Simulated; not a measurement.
BeS:
```xyz
2
Lattice="0.0000 2.2948 2.2948 2.2948 0.0000 2.2948 2.2948 2.2948 0.0000" Properties=species:S:1:pos:R:3 pbc="T T T"
S      0.0000     0.0000     0.0000
Be     2.2948     2.2948     2.2948
```

Relaxed with PBEsol.

Which orbitals make up the states near the band edges at the PBEsol level (PAW)?

Top 1 eV of the valence band: S 3p 95 %. Bottom 1 eV of the conduction band: Be 2s 72 %, S 3s 7 %, S 3p 6 %, outside the projected shells 15 %. Projections are on Löwdin-orthogonalised atomic valence shells; empty p or d shells of many metals are not among them.

Tabulate the density of states.

States/eV per cell of 2 atoms, in 0.25 eV bins, energy from the valence-band maximum.

```
E (eV)  total  S 3p  Be 2s  S 3s
------  -----  ----  -----  ----
-7.88    0.00  0.00   0.00  0.00
-7.63    0.00  0.00   0.00  0.00
-7.38    0.13  0.10   0.03  0.00
-7.13    0.33  0.25   0.07  0.01
-6.88    0.60  0.49   0.08  0.01
-6.63    0.90  0.75   0.10  0.03
-6.38    1.32  1.11   0.12  0.05
-6.13    1.20  0.99   0.12  0.06
-5.88    0.71  0.56   0.08  0.06
-5.63    0.48  0.37   0.05  0.05
-5.38    0.67  0.54   0.06  0.05
-5.13    0.69  0.57   0.05  0.05
-4.88    0.69  0.58   0.04  0.04
-4.63    0.71  0.59   0.04  0.04
-4.38    0.68  0.58   0.03  0.04
-4.13    0.69  0.59   0.03  0.03
-3.88    0.78  0.66   0.05  0.03
-3.63    0.88  0.74   0.06  0.03
-3.38    1.09  0.93   0.06  0.03
-3.13    1.15  1.00   0.05  0.02
-2.88    1.09  0.95   0.04  0.02
-2.63    1.06  0.93   0.04  0.02
-2.38    1.02  0.89   0.03  0.02
-2.13    0.99  0.88   0.02  0.01
-1.88    0.95  0.85   0.02  0.01
-1.63    0.92  0.83   0.01  0.01
-1.38    0.88  0.81   0.01  0.01
-1.13    0.84  0.78   0.00  0.01
-0.88    0.83  0.78   0.00  0.01
-0.63    0.77  0.73   0.00  0.00
-0.38    0.73  0.70   0.00  0.00
-0.13    0.21  0.21   0.00  0.00
0.12     0.00  0.00   0.00  0.00
0.37     0.00  0.00   0.00  0.00
0.62     0.00  0.00   0.00  0.00
0.87     0.00  0.00   0.00  0.00
1.12     0.05  0.00   0.04  0.00
1.37     0.11  0.01   0.09  0.01
1.62     0.17  0.01   0.12  0.01
1.87     0.23  0.02   0.15  0.01
2.12     0.30  0.03   0.18  0.02
2.37     0.37  0.04   0.20  0.02
2.62     0.44  0.04   0.21  0.02
2.87     0.53  0.05   0.22  0.02
3.12     0.61  0.06   0.22  0.02
3.37     0.71  0.07   0.22  0.01
3.62     0.93  0.08   0.22  0.01
3.87     1.25  0.11   0.23  0.01
4.12     1.08  0.10   0.18  0.01
4.37     0.88  0.05   0.09  0.01
4.62     0.87  0.04   0.05  0.01
4.87     0.96  0.03   0.03  0.01
5.12     0.97  0.04   0.03  0.01
5.37     0.99  0.04   0.04  0.02
5.62     1.00  0.05   0.05  0.02
```

Space group Fm-3m (rock salt). The start of the workflow was typed in or built on a structure type; neither database checked (COD, Materials Project) lists it. COD files the formula under space group No. 216, so this cell is another polymorph or a model. Its standing as an ambient phase is unchecked. The PBEsol relaxation kept the symmetry of its start. At this level the phase is dynamically unstable (imaginary phonons).

Potentials: the earlier of the program's two PAW sets. The files were generated under PBE; for other functionals the program regenerates the frozen cores, and for LDA and PBEsol the local potential too.
